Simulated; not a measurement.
The relaxed structure here is a generated cell of Al: the first start was made by placing the elements on the sites of a structure type, and the end was not matched to a known phase here, so it may be hypothetical. Known forms of Al include space group No. 225.

The end point of a relaxation of Al. These are PBE (plane waves to 420 eV, PAW, scalar-relativistic) values and carry that method's errors.

```cif
data_Al2
_chemical_formula_sum 'Al2'
_space_group_name_H-M_alt 'P 1'
_space_group_IT_number 1
_cell_length_a 3.98917
_cell_length_b 3.98917
_cell_length_c 3.98917
_cell_angle_alpha 96.736
_cell_angle_beta 96.736
_cell_angle_gamma 139.944
loop_
_space_group_symop_operation_xyz
  'x, y, z'
loop_
_atom_site_label
_atom_site_type_symbol
_atom_site_fract_x
_atom_site_fract_y
_atom_site_fract_z
_atom_site_occupancy
Al1 Al 0.75000 0.25000 0.50000 1
Al2 Al 0.00000 0.00000 0.00000 1
```

Question: Find the space group and the Wyckoff positions (tolerance 0.01 Å).

Answer: Space group I4₁/amd, origin choice 1 (No. 141); a = 5.300 Å, b = 5.300 Å, c = 2.732 Å, α = 90.00°, β = 90.00°, γ = 90.00°

```csv
atom,site,symmetry,x,y,z
Al,4a,-4m2,0.0000,0.0000,0.0000
```

This is the AFLOW prototype A_tI4_141_a (A5, as in Sn).

Question: Give the shortest distances between elements (the closest pairs, up to four, under 3.6 Å).

Answer: Al–Al 2.73 Å.

```yaml
volume_per_atom: 19.19 Å³
band_gap: zero (metallic)
Density of states at the Fermi level: about 0.50 states/eV/atom (0.05 eV Fermi–Dirac broadening, 19×19×19 k-mesh)
```

No spin polarisation in the result.

The run could not lose the symmetry of its start, so the end can be a saddle point.

All atoms sit on sites fixed by symmetry, so only the cell could relax.
